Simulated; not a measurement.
GaN:
```yaml
crystal:
  lattice:
    - [0.00000, 2.27421, 2.27421]
    - [2.27421, 0.00000, 2.27421]
    - [2.27421, 2.27421, 0.00000]
  atoms:
    - { symbol: N, position: [0.75000, 0.75000, 0.75000] }
    - { symbol: Ga, position: [0.00000, 0.00000, 0.00000] }
```

Relaxed with PBE.

Problem. Give charges and volumes of the independent atoms from Bader basins, DFT-PBE with PAW potentials.

Solution. 

| atom | Bader charge (e) | Bader volume (Å³) |
|---|---|---|
| N1 | -1.54 | 13.6 |
| Ga2 | +1.54 | 10.0 |

Space group F-43m (zinc blende). Symmetry was held in the PBE relaxation; phonons on a q-mesh show no instability.

Potentials: the later of the program's two PAW sets.
